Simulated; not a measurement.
SrMg$_{2}$Bi$_{2}$:
```cif
data_Bi2Mg2Sr
_chemical_formula_sum 'Sr1 Mg2 Bi2'
_space_group_name_H-M_alt 'P-3m1'
_space_group_IT_number 164
_space_group_name_Hall '-P 3 2"'
_cell_length_a 4.81547
_cell_length_b 4.81547
_cell_length_c 7.99145
_cell_angle_alpha 90.000
_cell_angle_beta 90.000
_cell_angle_gamma 120.000
loop_
_atom_site_label
_atom_site_type_symbol
_atom_site_symmetry_multiplicity
_atom_site_Wyckoff_symbol
_atom_site_fract_x
_atom_site_fract_y
_atom_site_fract_z
_atom_site_occupancy
Sr1 Sr 1 a 0.00000 0.00000 0.00000 1
Mg1 Mg 2 d 0.66667 0.33333 0.37458 1
Bi1 Bi 2 d 0.33333 0.66667 0.25437 1
```

Relaxed at zero pressure with plane-wave PAW r²SCAN.

### Question
The volume is lowered by 6 % and shape and atoms relax at that volume. What pressure results, and how do the axes share the change?

### Answer
2.6 GPa; a -1.9 %, b -1.9 %, c -2.3 %; the energy rises by 15 meV/atom.

### Question
The gap sampled on the k-mesh is 1.10 eV before. And after?

### Answer
1.25 eV.

### Question
Give the new structure.

### Answer

Space group P-3m1 (No. 164); a = b = 4.724 Å, c = 7.806 Å, α = β = 90.00°, γ = 120.00°

```
atom  site  symmetry       x       y       z
----  ----  --------  ------  ------  ------
Sr      1a      -3m.  0.0000  0.0000  0.0000
Mg      2d       3m.  0.6667  0.3333  0.3740
Bi      2d       3m.  0.3333  0.6667  0.2517
```

The phase is kept; no other phase was compared at this pressure.

The first step of the workflow began from a Materials Project structure, measured or hypothetical; the Crystallography Open Database copy checked does not list it. Whether it is the stable phase at ambient conditions was not checked. Symmetry was held in the r²SCAN relaxation; its stability against distortions is not shown here. Scalar-relativistic: spin–orbit coupling is off unless named, which matters more the heavier the elements.

Potentials: the later of the program's two PAW sets.
